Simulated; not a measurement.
Rigid (100) slab of InP, space group Fm-3m (No. 225):

```yaml
crystal:
  lattice:
    - [3.86019, 0.00000, 0.00000]
    - [0.00000, 3.86019, 0.00000]
    - [0.00000, 0.00000, 22.45913]
  atoms:
    - { symbol: In, position: [0.50000, 0.50000, 0.37847] }
    - { symbol: P, position: [0.00000, 0.00000, 0.37847] }
    - { symbol: In, position: [0.00000, 0.00000, 0.50047] }
    - { symbol: P, position: [0.50000, 0.50000, 0.49804] }
    - { symbol: In, position: [0.50000, 0.50000, 0.61633] }
    - { symbol: P, position: [0.00000, 0.00000, 0.62316] }
```

The calculation used DFT PBEsol, scalar-relativistic, plane waves, PAW. Cutoff 420 eV; k points 8×8×1 on the computed 7-atom cell (Γ-centred); Gaussian smearing, width 0.10 eV; no spin polarisation. A dipole correction removes the field between periodic images along c.

An adatom of Br is held over the places (i/6, j/6) of the 1×1 surface cell, counted from the highest atom (P), and only its height relaxes; one adatom per 14.9 Å².

(1) What is the energy landscape, counted from the lowest point of this grid?

Spin polarisation was left out, and a magnetic state may lie lower.

Answers

(1) Energies in eV:

```csv
i,j=0,j=1,j=2,j=3,j=4,j=5
0,0.04,0.04,0.22,0.54,0.22,0.04
1,0.04,0.00,0.10,0.37,0.10,0.00
2,0.22,0.10,0.16,0.30,0.16,0.10
3,0.54,0.37,0.30,0.36,0.30,0.37
4,0.22,0.10,0.16,0.30,0.16,0.10
5,0.04,0.00,0.10,0.37,0.10,0.00
```

Heights over the highest slab atom in Å:

```
i j=0   j=1   j=2   j=3   j=4   j=5
0  2.34  2.29  2.23  2.30  2.23  2.29
1  2.29  2.24  2.21  2.28  2.21  2.24
2  2.23  2.21  2.28  2.35  2.28  2.21
3  2.30  2.28  2.35  2.41  2.35  2.28
4  2.23  2.21  2.28  2.35  2.28  2.21
5  2.29  2.24  2.21  2.28  2.21  2.24
```

The reference crystal is the rock-salt form of InP, which isn't its usual structure.

Cost: 11 runs of about 26 core-minutes in all, on Intel Xeon Platinum 8488C (Sapphire Rapids) (shared hosts).